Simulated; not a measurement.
LaSn₄Se₅: settings compared

The command:

```bash
dft run input.yaml --threads 1 --pin off --max-ram 2560MiB --backend cpu --events-out ev --progress --plain --runs-dir out
```

Input:

```yaml
crystal:
  lattice:
    - [5.38597, 0.0, 0.0]
    - [-2.692985, 4.664387, 0.0]
    - [-2.692985, 1.554796, 12.090793]
  atoms:
    - { symbol: La, position: [0.499, 0.501, 0.497] }
    - { symbol: Se, position: [0.591, 0.409, 0.773] }
    - { symbol: Se, position: [0.939, 0.061, 0.817] }
    - { symbol: Sn, position: [0.7673, 0.2327, 0.3019] }
    - { symbol: Sn, position: [0.6785, 0.3215, 0.0355] }
    - { symbol: Se, position: [0.855, 0.145, 0.565] }
    - { symbol: Sn, position: [0.2213, 0.7787, 0.6639] }
    - { symbol: Se, position: [0.06, 0.94, 0.18] }
    - { symbol: Sn, position: [0.3137, 0.6863, 0.9411] }
    - { symbol: Se, position: [0.138, 0.862, 0.414] }
  symmetry: { tolerance: 0.0003 }
kpoints:
  mp_grid: { grid: [4, 4, 4], shift: [0, 0, 0] }
magnetization:
  spin_polarized: false
scf:
  occupations: { method: fermi_dirac }
hamiltonian:
  pseudopotentials: { kind: paw }
  xc: r2scan
basis:
  ecutwfc: 500
output:
  forces: true
  stress: true
  eigenvalues: true
```

Origin of the cell: a known structure type with other elements, at an estimated volume, so it need not be a known compound.

The smearing width isn't typed, so it takes its default of 0.1 eV.

Output of this run (shortened):

```
Pseudopotentials: kind: paw
Pseudopotential: La, paw, valence charge 11, recommended cutoff 500 eV (meta_gga), La.paw
Pseudopotential: Se, paw, valence charge 16, recommended cutoff 500 eV (meta_gga), Se.paw
Pseudopotential: Sn, paw, valence charge 14, recommended cutoff 500 eV (meta_gga), Sn.paw
Functional definition: r2SCAN
  exchange = r2scan_x(k0 = k0, k1 = k1, a1 = a1)
  correlation = r2scan_c
Crystal: 10 atoms, lattice volume = 303.748 Å³
Basis set: ecut = 500 eV, 7677 PW (Γ), exchange–correlation on 160×160×384 points (64 copies of the dense FFT grid, shifted against one another)
Bands: 89, of which v1, the nominal top of the filled ones, is band 74 counted from 1 (73 counted from 0)
Symmetry: 6 space group operations
[… 11 lines left out …]
Initial density: superposition of atomic densities (neutral atoms: chi_scale 0, normalization atom), corrected by the library's trained network
Functional: x = r2scan, c = r2scan; τ floored in thin density (d = 2e-4 eV/Å³)
SCF iter   1: F=—  HF=-57811.242970 eV  Δρ=7.89e-3  dr2=5.55e-1  dr2_τ=1.16e-2
SCF iter   2: F=—  HF=-57811.260284 eV  Δρ=4.11e-3  dr2=8.66e-2  dr2_τ=8.13e-3
SCF iter   3: F=—  HF=-57811.242823 eV  Δρ=1.10e-3  dr2=1.11e-2  dr2_τ=1.50e-4
SCF iter   4: F=—  HF=-57811.241253 eV  Δρ=2.36e-4  dr2=3.60e-4  dr2_τ=9.56e-6
SCF iter   5: F=—  HF=-57811.241285 eV  Δρ=8.75e-5  dr2=3.83e-5  dr2_τ=1.46e-6
SCF iter   6: F=—  HF=-57811.241340 eV  Δρ=4.33e-5  dr2=8.38e-6  dr2_τ=4.41e-7
SCF iter   7: F=—  HF=-57811.241340 eV  Δρ=1.04e-5  dr2=6.60e-7  dr2_τ=2.20e-8
SCF iter   8: F=-57811.241340 eV  HF=-57811.241340 eV  Δρ=3.35e-6  dr2=6.00e-8  dr2_τ=1.83e-9
SCF 1 converged in 8 iterations: F = -57811.241340 eV  dr2 = 6.00e-8
SCF converged after 8 iterations
Free energy (F): -57811.241340 eV
Harris-Foulkes:  -57811.241340 eV  (|F-HF|=5.49e-9)
Internal energy: -57810.990521 eV  (E = F + TS)
E sigma→0 (E₀):  -57811.115930 eV
Entropy (-TS):   -0.250820 eV (-25.082 meV/atom)
Fermi energy:    8.096766 eV
--- Per-component energies (eV) ---
  E_band       = -2575.190206
  E_kinetic    = 1506.808312
  E_local      = -18013.278343  (includes V_loc(G=0)·N_el)
  E_nonlocal   = -3012.441916
  E_hartree    = 9224.455614
  E_xc         = -2114.620743
  E_vxc        = -1095.093937  (∫ρ·V_xc dr)
  E_paw        = -31690.738047  (= ΣΔE_a)
  E_vpaw       = -470.574029  (= ΣTr[D̂ρ^β])
  E_aug_tail   = -0.001047  (compensation charges beyond the density's cutoff)
  E_vtau       = 60.482176  (kinetic-family band-sum trace: ∫τ·v_τ [+ j·A + Jᵃ·Aᵃ] dr)
  E_ewald      = -13705.360291
  E_core_change = -5.814059  (= ΣΔE_core)
  E_smearing   = -0.250820  (= −TS)
  Σ components = -57811.241340   (vs F -57811.241340, Δ=0.00e0)
--- Forces (eV/Å), atoms counted from 1 ---
  atom   1  La    -0.000000     0.000000     0.747377
[… 4 lines left out …]
  atom   6  Se     0.000000    -0.000000    -0.456199
  atom   7  Sn    -0.000000     0.000000     0.753853
  atom   8  Se     0.000000    -0.000000    -0.328480
  atom   9  Sn    -0.000000    -0.000000    -0.005173
  atom  10  Se    -0.000000     0.000000     0.560255
  max |Σ_I F_I| component: 1.34e-4 eV/Å
--- Stress (GPa, compression-positive) ---
       -5.408892       0.000000       0.000000
        0.000000      -5.408892       0.000000
        0.000000       0.000000      -3.693247
  P = ⅓ Tr σ = -4.8370 GPa (-48.370 kbar)
```

The same input was run again with these changes:

1. `scf.algorithm` default → direct_min; `scf.convergence.dr2_threshold` default → 1.0e-05; `kpoints.mp_grid.shift` [0, 0, 0] → [0.5, 0.5, 0.5]
2. `basis.ecutrho_ratio` default → 6; `hamiltonian.xc` r2scan → revpbe
3. `basis.ecutrho_ratio` default → 9
4. `kpoints.mp_grid.grid` [4, 4, 4] → [1, 1, 1]

```
 run          end  SCF iterations  P (GPa)  max force component (eV/Å)  moment (μB)  ΔE(σ→0) (meV/atom)
base    converged               8    -4.84                       1.093            –                   0
   1  cut by time               5        –                           –            –                   –
   2    converged               8    -3.21                       0.893            –                   –
   3    converged               8    -4.84                       1.093            –               -0.06
   4    converged              16    -4.81                       2.429            –              149.24
```

Energies are compared only where functional, datasets, charge and starting cell are the same.

Not properties of the system: run 4 (too coarse or loose: `kpoints.mp_grid.grid` = [1, 1, 1]).

Caveats of the base run: no moments, though an odd count or open d shells may carry them; no spin-orbit coupling, though heavy elements are present; the k mesh is coarse if the cell is a metal.

Run 2: forces of this functional can be a tenth off on datasets made under PBE.

Time of the base run: 83 s on 1 thread of Arm Neoverse V1, with other jobs on the host, peak memory 1.2 GiB, from the program's own first density.
